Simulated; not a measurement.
LuN (rock salt), relaxed with HSE06 (plane waves, PAW): a = b = c = 4.7576 Å, α = β = γ = 90.00°.

- gap (eV) = 0.89
- B₀ by P(V) fit (GPa) = 184

### Question
The same phase is relaxed and computed with LDA in the same code. What are the cell and these values now?

### Answer
a = b = c = 4.6561 Å, α = β = γ = 90.00°.

gap (eV): none
B₀ by P(V) fit (GPa): 198

Standing as an ambient phase not checked: LuN, rock salt. All cells were relaxed under the symmetry of their starts (and spin orders); stability against distortions was not tested throughout. Spin–orbit coupling is left out wherever it is not named.

Potentials: the later of the program's two PAW sets.

The program is a plane-wave DFT code.
